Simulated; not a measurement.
Given:

CeIr$_{5}$:
```yaml
crystal:
  lattice:
    - [5.23555, 0.00000, 0.00000]
    - [-2.61777, 4.53412, 0.00000]
    - [0.00000, 0.00000, 4.31278]
  atoms:
    - { symbol: Ir, position: [0.33333, 0.66667, 0.00000] }
    - { symbol: Ir, position: [0.66667, 0.33333, 0.00000] }
    - { symbol: Ce, position: [0.00000, 0.00000, 0.00000] }
    - { symbol: Ir, position: [0.50000, 0.00000, 0.50000] }
    - { symbol: Ir, position: [0.50000, 0.50000, 0.50000] }
    - { symbol: Ir, position: [0.00000, 0.50000, 0.50000] }
```

This is the PBEsol-relaxed structure.

Task: All from DFT-PBEsol with PAW potentials, unless another level is named. Estimate the formation energy from the elements (no fitted shifts).

Result: -27 kJ/mol-atom.

Task: And the density of states at the Fermi level?

Result: 1.2 states/eV per atom (mean over ±0.08 eV).

Space group P6/mmm. The workflow started from an entry of the Crystallography Open Database (COD). Its standing as an ambient phase is unchecked. Symmetry was held in the PBEsol relaxation; its stability against distortions is not shown here. The workflow began spin-polarised and lost its moments. The 4f shell is in the valence. No Hubbard U is applied. The references are the lowest solids computed at this level, not always the standard phases. Scalar-relativistic: spin–orbit coupling is off unless named, which matters more the heavier the elements.

Potentials: the later of the program's two PAW sets.
